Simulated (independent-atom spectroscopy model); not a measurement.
k-ratios are calculated against notional pure-element standards by Monte Carlo with 8000 tracks; absorption is included, secondary fluorescence is not, and H to Be give no line.

Problem. At 20 keV and take-off angle 40° a compound of density 7.939 g/cm³ gives the k-ratios Sm Lα 0.856, Co Kα 0.142. It holds only these elements. What is its simplest formula?

Solution. The composition follows by iterating the matrix correction: Sm₅Co₂, with mass fractions Sm 86.4 %, Co 13.6 %. The matrix corrections, mass fraction over k-ratio, are Sm 1.01, Co 0.95; the escaping fractions of the generated X-rays are Sm 0.92, Co 0.88.

Run: 0.77 s of CPU time on 1 thread of Intel(R) Xeon(R) Processor @ 2.60GHz (shared host), peak memory 0.87 GiB. The time includes the standards where they had not yet been cached.
